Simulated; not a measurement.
# Nb$_{3}$Au$_{2}$ on a mismatched substrate

All numbers below come from an electronic-structure code, DFT PBEsol, scalar-relativistic, plane waves, PAW. Settings: 420 eV cutoff, 10×10×4 k-mesh, Gaussian smearing of 0.10 eV, no spin polarisation.

The relaxed crystal:

```xyz
10
Lattice="3.3759 0.0000 0.0000 0.0000 3.3759 0.0000 0.0000 0.0000 15.1378" Properties=species:S:1:pos:R:3 pbc="T T T"
Nb    0.0000    0.0000    6.0557
Nb    1.6879    1.6879    1.5132
Nb    0.0000    0.0000    0.0000
Nb    1.6879    1.6879   13.6245
Nb    0.0000    0.0000    9.0821
Nb    1.6879    1.6879    7.5689
Au    0.0000    0.0000    3.0231
Au    1.6879    1.6879    4.5458
Au    1.6879    1.6879   10.5920
Au    0.0000    0.0000   12.1147
```

The a-b plane is strained alike in both directions, as on a substrate, while c and the atoms relax within the symmetry that the strain leaves. Stress is positive in compression; energies are free energies at the smearing used, per atom. In a metal the modulus and the response of c depend on the k mesh and the smearing, and in simple metals such as Al they can be off by tens of per cent.

Spin–orbit coupling is left out, which can shift energies with elements as heavy as these.

```csv
strain (%),c (Å),σ in plane (GPa),ΔE (meV/atom)
-4.0,15.9115,10.89,48.25
-2.0,15.4752,5.63,12.03
+0.0,15.1378,-0.06,0.00
+2.0,14.8707,-5.65,12.46
+4.0,14.6486,-10.77,48.18
```

Q: Get the biaxial modulus twice, from the stresses and from the energies of the innermost pair.

A: From stress: M = −Δσ/Δε = (5.63 − (-5.65)) / 0.040 = 282 GPa. Two in-plane directions each store σε/2, so the energy density is Mε²: M = (mean ΔE)/(V ε²) = 12.24 meV / (17.252 Å³ × 0.020²) × 0.16022 GPa Å³/meV = 284 GPa. The two agree.

Q: How well does Mε², with M from the stresses, predict the outermost points?

A: 48.6 meV predicted against 48.2 computed at -4.0 %; 48.6 meV predicted against 48.2 computed at +4.0 %. The departures hold terms beyond second order and the noise of the energies.

Q: How does c respond, and up to what thickness can a film with 1 % or 2 % misfit stay coherent on a thick substrate?

A: c answers with ε_c = −1.00 ε. In an isotropic solid that ratio is 2ν/(1 − ν), so ν = r/(2 + r) = 0.33. A film of thickness h stores Mε²h per area, 28.2 mJ/m² per nm at 1 %. The Matthews–Blakeslee balance for pure edge misfit dislocations, h = b/(8πf(1 + ν)) × (ln(h/b) + 1), with b taken as the in-plane vector a = 3.38 Å, solved by iteration, gives 3.3 nm at f = 1 % and 1.1 nm at 2 %. This is an isotropic estimate in which the moduli cancel; the real Burgers vector, glide system, anisotropy and slow kinetics can shift it by a factor of a few, mostly upward.

Wall times with 10 atoms in the input, where recorded: PBEsol single point, 20 s on one thread of AMD EPYC 9R45 (Zen 5); PBEsol cell relaxation (4 runs), 6.5 to 7.3 min each on one thread of Arm Neoverse V1. Launch command: `dft run input.yaml --threads 1 --pin off --max-ram 2560MiB --backend cpu --events-out ev --progress --plain --runs-dir out`. The times give a sense of scale, and aren't a controlled comparison. The hosts were shared with other jobs. The program was a development build.
